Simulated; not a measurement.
## What DFT gives for ScF3

```
Sc F
1.0
     5.01639    0.00000    0.00000
    -2.50820    4.34432    0.00000
    -2.50820    1.44811    4.68412
Sc F
2 6
Cartesian
  0.0000 0.0000 0.0000
  0.0000 2.8962 2.3421
  0.7595 4.3443 3.5131
  -1.6338 2.8299 3.5131
  0.8744 1.5144 3.5131
  -0.7595 1.4481 1.1710
  1.6338 2.9625 1.1710
  -0.8744 4.2780 1.1710
```

Level: r2SCAN, no spin polarisation; 500 eV; 6×6×6 Γ-centred mesh; fermi-dirac occupations (width 0.1 eV); the program, fixed geometry.

Task: Metal or insulator? Give the gap.

Result: The gap is 7.53 eV, indirect (the least direct gap found is 7.60 eV).

Task: Which orbitals make up the band edges?

Result: Within 0.7 eV of the edges, the states project mainly on F p (98 %) below the gap and on Sc d (91 %) above it.

Task: How is the charge shared?

Result: Bader charges in e: Sc +2.27, F -0.76. In the mean Sc gives up most and F takes most.

Task: Is the cell too large or too small?

Result: The pressure is 2.7 GPa (compression positive), so with the atoms held at these fractions the cell would first expand. The principal stresses 2.3, 2.3, 3.5 GPa differ, so its shape would change too.

Origin: a known structure type with other elements, at an estimated volume, so it need not be a known compound.

Timing: the run behind this (8 atoms in its input) took 95 s of wall time on one thread (processor not recorded). The program was a development build.
